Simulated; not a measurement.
A run. Input:

Input:
```yaml
crystal:
  lattice:
    - [4.0310478052, 0.0, 0.0]
    - [0.0, 4.0310478052, 0.0]
    - [0.0, 0.0, 7.9949258272]
  atoms:
    - { symbol: Sr, position: [0.0, 0.0, 0.7641798457] }
    - { symbol: O, position: [0.5, 0.5, 0.7617180241] }
    - { symbol: Ti, position: [0.5, 0.5, 0.0] }
    - { symbol: O, position: [0.5, 0.0, 0.0] }
    - { symbol: O, position: [0.0, 0.5, 0.0] }
    - { symbol: Sr, position: [0.0, 0.0, 0.2358201543] }
    - { symbol: O, position: [0.5, 0.5, 0.2382819759] }
    - { symbol: Zr, position: [0.5, 0.5, 0.5] }
    - { symbol: O, position: [0.5, 0.0, 0.5] }
    - { symbol: O, position: [0.0, 0.5, 0.5] }
kpoints:
  mp_grid: { grid: [7, 7, 4] }
hamiltonian:
  xc: pbesol
  pseudopotentials: { paw: { folder: ./paw }, kind: paw }
scf:
  occupations: { method: fixed }
dielectric: {}
```

Output (shortened):

```
zone centre: on kpoints.mp_grid the ground state, and the responses unless they are solved on pairs of k-points, stand on 60 of the mesh's 196 k-points, …
Pseudopotentials: kind: paw
Pseudopotential: Sr, paw, valence charge 10
Pseudopotential: O, paw, valence charge 6
Pseudopotential: Ti, paw, valence charge 12
Pseudopotential: Zr, paw, valence charge 12
Functional definition: PBEsol
Crystal: 10 atoms, lattice volume = 129.912 Å³
Basis set: ecut = 420 eV, 2539 PW (Γ), exchange–correlation on 54×54×108 points (8 copies of the dense FFT grid, shifted against one another)
Bands: 50, of which v1, the nominal top of the filled ones, is band 40 counted from 1 (39 counted from 0)
Symmetry: 16 space group operations
k-points: 60 of 196 (irreducible under 2 space group operations, time reversal used)
PAW frozen core: Sr, regenerated for the run's functional, and the local potential with it
PAW frozen core: O, regenerated for the run's functional, and the local potential with it
PAW frozen core: Ti, regenerated for the run's functional, and the local potential with it
PAW frozen core: Zr, regenerated for the run's functional, and the local potential with it
Initial density: superposition of atomic densities (chi_scale 0.1, normalization cell, long waves kept (reshape's long-wave potential 0.11 eV rms))
Initial wavefunctions: pseudopotential atomic-orbital guess
Eigensolver: davidson
Functional: x = pbesol(κ = 0.804, μ = 0.12345679012345678), c = pbesol(β = 0.046)
SCF iter   1: F=—  HF=-16970.015373 eV  |F-HF|=—  |Δ(HF+E_count)|=         —  Δρ=5.70e-2  dr2=3.64e0  ethr=3.10e-3  ⟨swp⟩=5.1  Hψ=11232  notcnv=0  defer=371
all-band conjugate gradients solve this SCF's bands
preconditioner: auto → Resta (q_TF=auto, 2.517 Å⁻¹)
SCF iter   2: F=—  HF=-16969.447745 eV  |F-HF|=—  |Δ(HF+E_count)|=   5.68e-1  Δρ=2.59e-2  dr2=8.22e-1  ethr=3.10e-3  ⟨swp⟩=3.5  Hψ=5076  notcnv=0  defer=397
SCF iter   3: F=—  HF=-16969.403020 eV  |F-HF|=—  |Δ(HF+E_count)|=   4.47e-2  Δρ=1.35e-2  dr2=1.73e-1  ethr=1.03e-3  ⟨swp⟩=2.9  Hψ=5455  notcnv=0  defer=463
SCF iter   4: F=—  HF=-16969.402003 eV  |F-HF|=—  |Δ(HF+E_count)|=   1.02e-3  Δρ=7.72e-3  dr2=7.81e-2  ethr=2.17e-4  ⟨swp⟩=3.0  Hψ=5137  notcnv=0  defer=458
SCF iter   5: F=—  HF=-16969.394758 eV  |F-HF|=—  |Δ(HF+E_count)|=   7.25e-3  Δρ=2.04e-3  dr2=3.72e-3  ethr=9.76e-5  ⟨swp⟩=3.0  Hψ=4394  notcnv=0  defer=450
SCF iter   6: F=—  HF=-16969.396841 eV  |F-HF|=—  |Δ(HF+E_count)|=   2.08e-3  Δρ=1.13e-3  dr2=1.24e-3  ethr=4.65e-6  ⟨swp⟩=2.0  Hψ=4650  notcnv=0  defer=477
SCF iter   7: F=—  HF=-16969.396786 eV  |F-HF|=—  |Δ(HF+E_count)|=   5.55e-5  Δρ=2.00e-4  dr2=4.90e-5  ethr=1.55e-6  ⟨swp⟩=2.0  Hψ=4447  notcnv=0  defer=448
SCF iter   8: F=—  HF=-16969.396850 eV  |F-HF|=—  |Δ(HF+E_count)|=   6.40e-5  Δρ=3.84e-5  dr2=2.51e-6  ethr=6.13e-8  ⟨swp⟩=2.0  Hψ=4523  notcnv=0  defer=375
SCF iter  14: F=-16969.396852 eV  HF=-16969.396852 eV  |F-HF|=7.28e-12  |Δ(HF+E_count)|=  3.64e-11  Δρ=8.22e-8  dr2=1.02e-11  ethr=1.00e-12  ⟨swp⟩=1.8  Hψ=6597  notcnv=0
SCF 1 converged in 14 iterations: F = -16969.396852 eV  dr2 = 1.02e-11
NSCF: frozen V_eff on 6 k-points
DFPT response loops at Γ: preconditioner auto → Resta (q_TF=auto, 2.517 Å⁻¹)  ε∞=5.6 (no band partly filled) …
── the response to a field inside a basis, on 8×8×4 k-points: an SCF that follows is theirs, and a resumed run solves both again ──
Crystal: 10 atoms, lattice volume = 129.912 Å³
Bands: 41, of which v1, the nominal top of the filled ones, is band 40 counted from 1 (39 counted from 0)
k-points: 20 of 256
Initial density: handed on by an earlier stage of this run
Initial wavefunctions: pseudopotential atomic-orbital guess (no wavefunctions were taken with the density)
Eigensolver: Dense (20 Hₖ)
SCF iter   1: F=—  HF=-16969.185783 eV  |F-HF|=—  |Δ(HF+E_count)|=         —  Δρ=6.00e-4  dr2=1.14e-4  ethr=1.00e-1
all-band conjugate gradients don't solve this SCF's bands (scf.eigensolver.kind)
preconditioner: auto → Resta (q_TF=auto, 2.517 Å⁻¹)
SCF iter   2: F=—  HF=-16969.185870 eV  |F-HF|=—  |Δ(HF+E_count)|=   8.71e-5  Δρ=3.28e-4  dr2=4.19e-5  ethr=1.43e-7
SCF iter   3: F=—  HF=-16969.185915 eV  |F-HF|=—  |Δ(HF+E_count)|=   4.50e-5  Δρ=1.13e-4  dr2=1.20e-5  ethr=5.23e-8
SCF iter   4: F=—  HF=-16969.185914 eV  |F-HF|=—  |Δ(HF+E_count)|=   1.48e-6  Δρ=2.94e-5  dr2=1.16e-6  ethr=1.51e-8
SCF iter   5: F=—  HF=-16969.185914 eV  |F-HF|=—  |Δ(HF+E_count)|=   1.43e-8  Δρ=1.08e-5  dr2=1.73e-7  ethr=1.45e-9
SCF iter   6: F=-16969.185914 eV  HF=-16969.185914 eV  |F-HF|=1.02e-8  |Δ(HF+E_count)|=   2.38e-8  Δρ=4.82e-6  dr2=2.71e-8  ethr=2.16e-10
SCF 1 converged in 6 iterations: F = -16969.185914 eV  dr2 = 2.71e-8
DFPT response loops at Γ: preconditioner auto → Resta (q_TF=auto, 2.517 Å⁻¹)  ε∞=5.4 (no band partly filled) …
SCF converged after 14 iterations
Free energy (F): -16969.396852 eV
Harris-Foulkes:  -16969.396852 eV  (|F-HF|=7.28e-12)
Internal energy: -16969.396852 eV  (E = F + TS)
E sigma→0 (E₀):  -16969.396852 eV
Fermi energy:    9.360199 eV
--- Per-component energies (eV) ---
  E_band       = -380.628524
  E_kinetic    = 2076.171914
  E_local      = -4769.817468  (includes V_loc(G=0)·N_el)
  E_nonlocal   = 915.729462
  E_hartree    = 1598.789332
  E_xc         = -1047.170214
  E_vxc        = -1191.137238  (∫ρ·V_xc dr)
  E_paw        = -10145.049982  (= ΣΔE_a)
  E_vpaw       = -609.158243  (= ΣTr[D̂ρ^β])
  E_aug_tail   = 0.004425  (compensation charges beyond the density's cutoff)
  E_ewald      = -5598.839850
  E_core_change = 0.785529  (= ΣΔE_core)
  E_smearing   =  0.000000  (= −TS)
  E_closure    =  0.000000  (closes the sum)
  Σ components = -16969.396852   (vs F -16969.396852, Δ=0.00e0)
  [band-id]    e_kinetic+e_local+e_nonlocal+2·e_hartree+e_vxc+e_vpaw+e_augmentation_tail = -380.628484   (vs E_band -380.628524, Δ=4.03e-5)
--- Band table (eV; the first three rows and the last of 60) ---
  k-point 0: bands = ["-46.7590", "-37.1376", "-23.5067", "-23.5026", "-23.1599", "-23.1147", "-23.1147", "-15.5848", "-15.4832", "-15.4832", "-7.8472", "-7.4385", "-6.9364", "-6.8698", "-6.6612", "-6.1549", "-5.5079", "-5.5079", "-5.4850", "-5.4699", "-5.4699", "-4.9609", "5.2156", "6.5964", "6.5964", "7.0054", "7.0623", "7.0623", "7.2018", "7.5347", "7.5347", "7.5574", "8.2699", "8.2699", "8.3100", "8.8637", "8.8637", "9.0438", "9.1815", "9.1815", "11.2692", "11.8307", "11.8307", "13.0634", "13.4018", "14.4427", "14.4427", "14.4504", "14.5202", "14.5723"]
  k-point 1: bands = ["-46.7590", "-37.1376", "-23.5062", "-23.5030", "-23.1600", "-23.1147", "-23.1147", "-15.5867", "-15.4832", "-15.4832", "-7.8031", "-7.4223", "-6.9359", "-6.8454", "-6.6617", "-6.2932", "-5.5054", "-5.5054", "-5.4724", "-5.4724", "-5.3964", "-5.0195", "5.5389", "6.5818", "6.5818", "6.9060", "7.1630", "7.1630", "7.2313", "7.5660", "7.5660", "7.6535", "8.0994", "8.0994", "8.1823", "8.5715", "8.8480", "8.8480", "9.1462", "9.1462", "11.2721", "12.1262", "12.1262", "13.0529", "13.4019", "14.2072", "14.2072", "14.6579", "14.7652", "14.8316"]
  k-point 2: bands = ["-46.7590", "-37.1376", "-23.5054", "-23.5036", "-23.1601", "-23.1147", "-23.1147", "-15.5886", "-15.4832", "-15.4832", "-7.7483", "-7.4323", "-6.9355", "-6.7093", "-6.6623", "-6.5262", "-5.5025", "-5.5025", "-5.4753", "-5.4753", "-5.2527", "-5.1343", "6.2415", "6.3238", "6.5705", "6.5705", "7.2719", "7.2719", "7.5928", "7.7436", "7.7436", "7.7687", "7.7687", "7.8958", "7.8972", "7.9077", "8.8343", "8.8343", "9.1210", "9.1210", "11.2751", "12.4871", "12.4871", "13.0426", "13.4020", "13.8951", "13.8951", "14.9143", "15.2153", "15.3568"]
  k-point 59: bands = ["-46.7578", "-37.1275", "-23.4803", "-23.4648", "-23.1711", "-23.1574", "-23.1558", "-15.8572", "-15.8569", "-15.5656", "-7.1348", "-6.8513", "-6.7925", "-6.3493", "-5.9389", "-5.9266", "-5.6701", "-5.4702", "-5.4638", "-5.3673", "-5.0390", "-5.0184", "5.1668", "5.2157", "5.2910", "5.5499", "5.6970", "5.7217", "5.8060", "5.8443", "5.8773", "6.5028", "6.5321", "7.6525", "8.1576", "8.1855", "9.1418", "9.1656", "9.2123", "9.3478", "13.2844", "13.2945", "13.3536", "15.7724", "15.8546", "16.0074", "16.1461", "16.4383", "16.4685", "16.6666"]
  band table: 50 of 50 bands, residual norms ≤ 1.0e-3 eV
--- Dielectric response (ions clamped): 3 representative field directions + reference, inside a basis on a mesh of 256 k-points (Σ response iterations 15) ---
  ε∞ (high-frequency dielectric tensor):
        5.351504     0.000000     0.000000
        0.000000     5.351504     0.000000
        0.000000     0.000000     5.316245
  Born effective charges Z* (e; rows j = field, columns β = displacement):
    site 0:
         2.56181    0.00000    0.00000
         0.00000    2.56181    0.00000
         0.00000    0.00000    2.53780
    site 1:
        -1.91644    0.00000    0.00000
         0.00000   -1.91644    0.00000
         0.00000    0.00000   -5.32171
    site 2:
         6.82776    0.00000    0.00000
         0.00000    6.82776    0.00000
         0.00000    0.00000    6.54806
    site 3:
        -2.09395    0.00000    0.00000
         0.00000   -5.39157    0.00000
         0.00000    0.00000   -1.68829
    site 4:
        -5.39157    0.00000    0.00000
         0.00000   -2.09395    0.00000
         0.00000    0.00000   -1.68829
    site 5:
         2.56181    0.00000    0.00000
         0.00000    2.56181    0.00000
         0.00000    0.00000    2.53780
    site 6:
        -1.91644    0.00000    0.00000
         0.00000   -1.91644    0.00000
         0.00000    0.00000   -5.32171
    site 7:
         6.26754    0.00000    0.00000
         0.00000    6.26754    0.00000
         0.00000    0.00000    6.65797
    site 8:
        -1.80466    0.00000    0.00000
         0.00000   -5.09586    0.00000
         0.00000    0.00000   -2.13082
    site 9:
        -5.09586    0.00000    0.00000
         0.00000   -1.80466    0.00000
         0.00000    0.00000   -2.13082
  Z* charge neutrality: 3.086e-2 e pre-enforcement
  solved inside a basis spanned on kpoints, on 8×8×4 k-points, its susceptibility summed on 12×12×6: ε∞ is read to err by 2.8e-2, Z* by 2.9e-2 e (field_mesh …
```

Cost: about 3 core-minutes (a rough figure) on shared cores.

Space group P4/mmm. The start of the workflow was typed in or built on a structure type; neither database checked (COD, Materials Project) lists it. Whether it is the stable phase at ambient conditions was not checked. Symmetry was held in the PBEsol relaxation. At this level the phase is dynamically unstable (imaginary phonons). The run is not spin-polarised. Scalar-relativistic: spin–orbit coupling is off unless named, which matters more the heavier the elements.

Potentials: the earlier of the program's two PAW sets. The files were generated under PBE; for other functionals the program regenerates the frozen cores, and for LDA and PBEsol the local potential too.

The program is a plane-wave DFT code.
